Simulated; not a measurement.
Relaxed-ion elastic tensor of MgAl3N3O in space group Pm (No. 6; Pearson symbol mP8) in GPa (Voigt order), DFT-PBEsol with PAW potentials; density 3.10 g/cm³, 10.93 Å³ per atom.

```
 265  97.9  98.6   0.0   0.3   0.0
97.9   307   116   0.0  -1.9   0.0
98.6   116   291   0.0  -2.0   0.0
 0.0   0.0   0.0  84.3   0.0  -2.1
 0.3  -1.9  -2.0   0.0  82.6   0.0
 0.0   0.0   0.0  -2.1   0.0  87.0
```

**Question.** Is the crystal mechanically stable?

**Answer.** Yes: the smallest eigenvalue of C is 82.6 GPa.

**Question.** Work out the Voigt, Reuss and Hill averages.

**Answer.** K_V = 165, K_R = 164, K_H = 165; G_V = 87.5, G_R = 87.2, G_H = 87.3 GPa.

**Question.** Give Young's modulus, Poisson's ratio, Pugh's ratio and the universal anisotropy index.

**Answer.** E = 9KG/(3K + G) = 223 GPa; ν = 0.27; K/G = 1.89 (ductile by the Pugh limit of 1.75); A_U = 5G_V/G_R + K_V/K_R − 6 = 0.03.

**Question.** Estimate the sound speeds and the Debye temperature.

**Answer.** v_l = √((K + 4G/3)/ρ) = 9520 m/s, v_t = √(G/ρ) = 5310 m/s, mean 5910 m/s; Θ = (h/k)(3n/4πV)^(1/3) v_m = 793 K.

**Question.** Solve the Christoffel equation for the three sound speeds along x, y, z.

**Answer.** Eigenvalues of C_ijkl n_j n_l equal ρv² (piezoelectric stiffening left out). In km/s, slowest first: x 5.16, 5.30, 9.25; y 5.18, 5.33, 9.95; z 5.16, 5.21, 9.69.

**Question.** How much does each axis shrink under pressure?

**Answer.** Linear compressibilities β_i = Σ_j S_ij (j = 1 to 3): x 2.4, y 1.8, z 1.9 per TPa.

The start of the workflow was typed in or built on a structure type; neither database checked (COD, Materials Project) lists it. Whether it is the stable phase at ambient conditions was not checked. The PBEsol relaxation kept the symmetry of its start; whether a distortion lowers the energy is not shown.

Potentials: the earlier of the program's two PAW sets. The files were generated under PBE; for other functionals the program regenerates the frozen cores, and for LDA and PBEsol the local potential too.
